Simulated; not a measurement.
**Stress against strain in Si2W**

```yaml
crystal:
  lattice:
    - [-1.60600, 1.60600, 3.94000]
    - [1.60600, -1.60600, 3.94000]
    - [1.60600, 1.60600, -3.94000]
  atoms:
    - { symbol: Si, position: [0.33300, 0.33300, 0.00000] }
    - { symbol: Si, position: [0.66700, 0.66700, 0.00000] }
    - { symbol: W, position: [0.00000, 0.00000, 0.00000] }
```

Atom numbers follow the list: Si1, Si2, W3.

Conventional cell: a = 3.212 Å, b = 3.212 Å, c = 7.880 Å, α = 90.00°, β = 90.00°, γ = 90.00°. Si (atom 1) is surrounded by 5 Si at 2.62 to 2.63 Å and 5 W at 2.62 Å. Around W (atom 3) lie 10 Si at 2.62 Å.

The geometry is COD entry 1010283, unchecked; take it as a test cell. It differs from other determinations.

No spin–orbit coupling, which matters for the heavy atoms here.

These are results of DFT, LDA, all-electron LAPW, scalar-relativistic, not measurements.

Numerical set-up: a Γ-centred 11×11×14 k mesh, Fermi–Dirac smearing of 0.05 eV, basis error target 1 meV/atom, no spin polarisation; this mesh doesn't keep the crystal's whole symmetry, which leaves small spurious terms.

The strain is applied along the Cartesian axes of the cell as listed (the other components stay zero). Fractional coordinates are held (clamped ions).

σ is the change of stress from the unstrained cell, whose pressure is -7.28 GPa (positive in compression); in σ tension is positive, so slopes are stress–strain coefficients at that pressure. In a metal the k mesh adds noise.

Only quantities that a quadratic follows smoothly over the whole series are listed; rougher ones are left out.

| εzz | σzz (GPa) | σxx (GPa) |
| --- | --- | --- |
| -0.0300 | -17.44 | -2.82 |
| -0.0200 | -11.09 | -1.83 |
| -0.0100 | -5.28 | -0.89 |
| 0.0000 | 0.00 | 0.00 |
| 0.0200 | 9.14 | 1.66 |
| 0.0300 | 13.10 | 2.43 |

(1) Fit the series and read off the stiffness at zero strain.

(2) One run, at εzz = 0.0100, is withheld. Predict its row.

Results:

(1) Least-squares fits y = p0 + p1 x + p2 x² to the rows give σzz (GPa): p1 = 508, p2 = -2400; σxx (GPa): p1 = 87.4, p2 = -220. So C33 = 508 GPa and C13 = 87 GPa, for these axes.

(2) The fits give 4.85, 0.86; the run gave 4.79, 0.85.

Time and hardware: 7 timed runs behind this (inputs of 3 atoms) took 2.1 to 2.6 min of wall time each (median 2.4 min), on one thread of Arm Neoverse V2. Launch command: `dft run input.yaml --threads 1 --pin off --max-ram 6144MiB --backend cpu --events-out ev --progress --plain --runs-dir out`. The hosts were shared with other jobs. The program was a development build.
